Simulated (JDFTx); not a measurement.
An input for JDFTx (a modified build) (YCu(100), linear PCM (GLSSA13), water, 1 M NaCl; bohr, hartree) and the course of its log:

```
lattice \
  6.5348997061 0.0000000000 0.0000000000 \
  0.0000000000 6.5348997061 0.0000000000 \
  0.0000000000 0.0000000000 43.2747282539
coords-type Lattice
ion Cu 0.5000000000 0.5000000000 -0.0755048030 0
ion Cu 0.5000000000 0.5000000000 0.0755048030 0
ion Y 0.0000000000 0.0000000000 -0.1480121343 0
ion Y 0.0000000000 0.0000000000 0.0000000000 0
ion Y 0.0000000000 0.0000000000 0.1480121343 0
ion-species pseudo/cu_pbe_v1.2.upf
ion-species pseudo/y_pbe_v1.4.upf
elec-cutoff 20 100
elec-ex-corr gga-PBE
coulomb-interaction Slab 001
coulomb-truncation-embed 0 0 0
kpoint-folding 6 6 1
elec-smearing Fermi 0.01
elec-n-bands 48
electronic-scf nIterations 100 energyDiffThreshold 1e-08
fluid LinearPCM
pcm-variant GLSSA13
fluid-solvent H2O
fluid-cation Na+ 1
fluid-anion Cl- 1
fluid-minimize nIterations 400 knormThreshold 1e-12
wavefunction read vac.wfns
elec-initial-eigenvals vac.eigenvals
dump-name f0.$VAR
dump End State Ecomponents EigStats BandEigs Forces ElecDensity IonicPositions Fillings Kpoints Dtot FluidDebug BoundCharge FluidDensity
```

```
[one cycle in 5 is shown, and the last three; fluid-solver lines are left out]
	FillingsUpdate:  mu: -0.105997527  nElectrons: 71.000000
SCF: Cycle:  0   F: -519.266275442327924   dF: -8.655e-04   |Residual|: 5.912e-03   |deigs|: 5.658e-04
	FillingsUpdate:  mu: -0.083178687  nElectrons: 71.000000
SCF: Cycle:  5   F: -519.269677596197312   dF: -7.391e-05   |Residual|: 3.216e-03   |deigs|: 2.039e-04
	FillingsUpdate:  mu: -0.045070418  nElectrons: 71.000000
SCF: Cycle: 10   F: -519.218195345059826   dF: +1.280e-02   |Residual|: 2.539e-02   |deigs|: 2.408e-03
	FillingsUpdate:  mu: -0.068832442  nElectrons: 71.000000
SCF: Cycle: 15   F: -519.271161943392258   dF: +1.108e-04   |Residual|: 5.971e-03   |deigs|: 2.175e-03
	FillingsUpdate:  mu: -0.095048672  nElectrons: 71.000000
SCF: Cycle: 20   F: -519.267930851143319   dF: -1.275e-03   |Residual|: 7.995e-03   |deigs|: 4.729e-03
	FillingsUpdate:  mu: -0.064510866  nElectrons: 71.000000
SCF: Cycle: 25   F: -519.269161099336657   dF: -1.956e-03   |Residual|: 7.145e-03   |deigs|: 3.214e-03
	FillingsUpdate:  mu: -0.068286573  nElectrons: 71.000000
SCF: Cycle: 30   F: -519.272413885041374   dF: -1.875e-03   |Residual|: 3.166e-03   |deigs|: 5.386e-03
	FillingsUpdate:  mu: -0.063503420  nElectrons: 71.000000
SCF: Cycle: 35   F: -519.272693059172752   dF: +3.989e-04   |Residual|: 2.882e-03   |deigs|: 2.202e-03
	FillingsUpdate:  mu: -0.066309941  nElectrons: 71.000000
SCF: Cycle: 40   F: -519.272982691012203   dF: -5.509e-05   |Residual|: 2.494e-03   |deigs|: 1.099e-03
	FillingsUpdate:  mu: -0.059285498  nElectrons: 71.000000
SCF: Cycle: 45   F: -519.271269154395100   dF: +1.816e-03   |Residual|: 5.446e-03   |deigs|: 5.257e-03
	FillingsUpdate:  mu: -0.066343725  nElectrons: 71.000000
SCF: Cycle: 50   F: -519.273369141976445   dF: +1.875e-04   |Residual|: 1.766e-03   |deigs|: 6.810e-04
	FillingsUpdate:  mu: -0.060008350  nElectrons: 71.000000
SCF: Cycle: 55   F: -519.271825582513088   dF: +2.970e-03   |Residual|: 4.734e-03   |deigs|: 5.393e-03
	FillingsUpdate:  mu: -0.062024047  nElectrons: 71.000000
SCF: Cycle: 60   F: -519.272793451352982   dF: +1.377e-03   |Residual|: 2.808e-03   |deigs|: 4.890e-03
	FillingsUpdate:  mu: -0.063307684  nElectrons: 71.000000
SCF: Cycle: 65   F: -519.272942080303210   dF: -8.484e-04   |Residual|: 1.938e-03   |deigs|: 3.424e-03
	FillingsUpdate:  mu: -0.060493364  nElectrons: 71.000000
SCF: Cycle: 70   F: -519.273454654751504   dF: +1.153e-03   |Residual|: 5.919e-03   |deigs|: 3.777e-03
	FillingsUpdate:  mu: -0.060567769  nElectrons: 71.000000
SCF: Cycle: 75   F: -519.273713933773138   dF: +8.504e-04   |Residual|: 2.680e-03   |deigs|: 3.162e-03
	FillingsUpdate:  mu: -0.066787564  nElectrons: 71.000000
SCF: Cycle: 80   F: -519.275332267980275   dF: -1.402e-03   |Residual|: 2.968e-03   |deigs|: 2.195e-03
	FillingsUpdate:  mu: -0.064950410  nElectrons: 71.000000
SCF: Cycle: 85   F: -519.273679012995672   dF: -3.911e-03   |Residual|: 1.556e-03   |deigs|: 9.377e-03
	FillingsUpdate:  mu: -0.043616761  nElectrons: 71.000000
SCF: Cycle: 90   F: -519.256793779257805   dF: +1.594e-02   |Residual|: 1.447e-02   |deigs|: 1.569e-02
	FillingsUpdate:  mu: -0.065779212  nElectrons: 71.000000
SCF: Cycle: 95   F: -519.273161349948964   dF: -3.148e-02   |Residual|: 3.162e-03   |deigs|: 1.855e-02
	FillingsUpdate:  mu: -0.048192126  nElectrons: 71.000000
SCF: Cycle: 97   F: -519.207917655221877   dF: +6.685e-02   |Residual|: 2.708e-02   |deigs|: 1.718e-02
	FillingsUpdate:  mu: -0.056130976  nElectrons: 71.000000
SCF: Cycle: 98   F: -519.271645536224241   dF: -6.373e-02   |Residual|: 7.301e-03   |deigs|: 1.117e-02
	FillingsUpdate:  mu: -0.056386674  nElectrons: 71.000000
SCF: Cycle: 99   F: -519.272833310365854   dF: -1.188e-03   |Residual|: 4.713e-03   |deigs|: 2.856e-03
SCF: None of the convergence criteria satisfied after 100 iterations.
IonicMinimize: Iter:   0  F: -519.272833310365854  |grad|_K:  0.000e+00
IonicMinimize: Converged (|grad|_K<1.000000e-04).
```

This run gave no converged result. The electronic loop ended without meeting its threshold, so the last energy, levels and forces aren't results.
